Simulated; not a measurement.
Li₂Se (anti-fluorite, Fm-3m) at seven volumes, plane-wave PAW PBE, scaled uniformly. One row is withheld.

```tsv
V (Å³/atom)	P (GPa)	gap on the k-mesh (eV)
16.431	3.82	2.89
16.973	2.35	2.93
17.514	1.09	2.96
18.056	0.00	2.98
18.598	-0.94	3.00
19.139	-1.75	3.02
19.681	?	?
```

### Question
Fit the shown pressures and predict the withheld one.

### Answer
P = (3/2)B₀(x^(7/2) − x^(5/2))[1 + (3/4)(B′ − 4)(x − 1)] with x = (V₀/V)^(2/3). Least squares on the six rows gives V₀ = 18.056 Å³/atom, B₀ = 33.7 GPa, B′ = 3.92. At V = 19.681, x = 0.9442 and P = -2.45 GPa. The run itself gave -2.46 GPa.

### Question
Do the same for the gap.

### Answer
A parabola in y = ln(V/V₀) gives E_g = 2.98 + (0.7)y + (-2)y² eV; at y = 0.0862 that is 3.03 eV. The run gave 3.03 eV.

The PBE relaxation kept the symmetry of its start. Spin–orbit coupling is left out wherever it is not named.

Potentials: the later of the program's two PAW sets.
